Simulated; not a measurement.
ZrIr$_{3}$ (Cu3Au type, Pm-3m) under volume change, plane-wave PAW PBE, scaled uniformly.

```csv
V (Å³/atom),E − E(relaxed) (meV/atom),P (GPa)
14.309,128.5,31.84
14.781,53.7,19.35
15.253,12.6,8.84
15.725,0.0,0.00
16.196,11.3,-7.43
16.668,42.6,-13.68
17.140,90.8,-18.91
```

What does a third-order Birch–Murnaghan fit give for V₀, B₀ and B′?

V₀ = 15.72 Å³/atom, B₀ = 269 GPa, B′ = 4.8.

The workflow started from an entry of the Crystallography Open Database (COD). Whether it is the stable phase at ambient conditions was not checked. The PBE relaxation kept the symmetry of its start; whether a distortion lowers the energy is not shown. The run is not spin-polarised. Scalar-relativistic: spin–orbit coupling is off unless named, which matters more the heavier the elements.

Potentials: the later of the program's two PAW sets.
